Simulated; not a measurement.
NaCl (rock salt, space group No. 225) under volume change, PBE in a plane-wave PAW code, scaled uniformly.

```tsv
V (Å³/atom)	E − E(relaxed) (meV/atom)	P (GPa)	gap on the k-mesh (eV)
21.016	16.5	2.78	5.37
21.709	6.9	1.69	5.24
22.402	1.6	0.78	5.11
23.095	0.0	0.00	5.00
23.787	1.4	-0.65	4.89
24.480	5.5	-1.20	4.79
25.173	11.7	-1.67	4.69
```

**Question.** What does a third-order Birch–Murnaghan fit give for V₀, B₀ and B′?

**Answer.** V₀ = 23.10 Å³/atom, B₀ = 23.6 GPa, B′ = 4.6.

**Question.** How does the gap respond to pressure near equilibrium?

**Answer.** dE_g/d ln V ≈ -3.7 eV, so dE_g/dP = −(dE_g/d ln V)/B₀ ≈ 160 meV/GPa (for the gap sampled on this mesh).

Space group Fm-3m (rock salt). The PBE relaxation kept the symmetry of its start.

Potentials: the later of the program's two PAW sets.
